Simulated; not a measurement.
A starting guess for MgTiNO:

```xyz
16
Lattice="2.9889 0.0000 0.0000 0.0000 2.9889 0.0000 0.0000 0.0000 16.9080" Properties=species:S:1:pos:R:3 pbc="T T T"
Ti     0.0000     0.0000     0.0000
N      1.4945     1.4945     0.0000
Ti     1.4945     1.4945     2.1278
N      0.0000     0.0000     2.1278
Ti     0.0000     0.0000     4.2555
N      1.4945     1.4945     4.2555
Ti     1.4945     1.4945     6.3832
N      0.0000     0.0000     6.3832
Mg     0.0000     0.0000     8.5110
O      1.4945     1.4945     8.5110
Mg     1.4945     1.4945    10.6102
O      0.0000     0.0000    10.6102
Mg     0.0000     0.0000    12.7095
O      1.4945     1.4945    12.7095
Mg     1.4945     1.4945    14.8088
O      0.0000     0.0000    14.8088
```

Spin-polarised; directions of the starting spins, atom by atom: ↑ 0 ↑ 0 ↑ 0 ↑ 0 0 0 0 0 0 0 0 0.

Problem. What pressure and largest force component does r²SCAN in a plane-wave PAW code find here?

Solution. -0.2 GPa and 2.05 eV/Å.

Problem. Cell and atoms are relaxed under the start's symmetry. What changes?

Solution. The volume grows by 0.1 % and the energy changes by -14 meV/atom; space group P4/nmm (from P4mm). Structure at the end of this first relaxation, on a coarse k-mesh:
```xyz
16
Lattice="2.9757 0.0000 0.0000 0.0000 2.9757 0.0000 0.0000 0.0000 17.0715" Properties=species:S:1:pos:R:3 pbc="T T T"
Ti     0.0000     0.0000     0.1075
N      1.4878     1.4878     0.0074
Ti     1.4878     1.4878     2.1640
N      0.0000     0.0000     2.1669
Ti     0.0000     0.0000     4.2954
N      1.4878     1.4878     4.2925
Ti     1.4878     1.4878     6.3519
N      0.0000     0.0000     6.4519
Mg     0.0000     0.0000     8.6057
O      1.4878     1.4878     8.6104
Mg     1.4878     1.4878    10.7137
O      0.0000     0.0000    10.7134
Mg     0.0000     0.0000    12.8172
O      1.4878     1.4878    12.8175
Mg     1.4878     1.4878    14.9251
O      0.0000     0.0000    14.9206
```

The start of the workflow was typed in or built on a structure type; neither database checked (COD, Materials Project) lists it. Its standing as an ambient phase is unchecked. Symmetry was held in the r²SCAN relaxation; whether a distortion lowers the energy is not shown. The workflow began spin-polarised and lost its moments.

Potentials: the earlier of the program's two PAW sets. The files were generated under PBE; for other functionals the program regenerates the frozen cores, and for LDA and PBEsol the local potential too.
